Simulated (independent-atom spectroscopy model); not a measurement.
## X-ray reflectivity of LiF / Si

Calculated: specular X-ray reflectivity by Parratt recursion with Névot-Croce roughness and Henke factors; no beam divergence or background; θ is the grazing angle of incidence, not 2θ. Photon energy 8047.8 eV; layers from the top.

```tsv
layer	density (g/cm³)	thickness (nm)	roughness of its top (nm)
LiF	2.25	14.8	0.77
Si	2.33	substrate	0.99
```

```tsv
θ (°)	log₁₀ R
0.1	0.00
0.15	0.00
0.2	-0.02
0.25	-1.32
0.3	-1.64
0.35	-1.84
0.4	-2.16
0.45	-2.56
0.5	-2.87
0.55	-3.00
0.6	-3.08
0.65	-3.23
0.7	-3.47
0.75	-3.74
0.8	-3.91
0.85	-3.97
0.9	-4.05
0.95	-4.19
1	-4.40
1.05	-4.62
1.1	-4.75
1.15	-4.81
1.2	-4.90
1.25	-5.04
1.3	-5.24
1.35	-5.42
1.4	-5.54
1.45	-5.62
1.5	-5.73
1.55	-5.88
1.6	-6.06
1.65	-6.23
1.7	-6.35
1.75	-6.46
1.8	-6.58
1.85	-6.73
1.9	-6.91
1.95	-7.07
2	-7.20
2.05	-7.33
```

The reflectivity stays below one half from 0.25° on. Away from its ends the grid shows no minima deeper than 0.02 in log₁₀ R, and log₁₀ R is -7.3 at 2.05°.
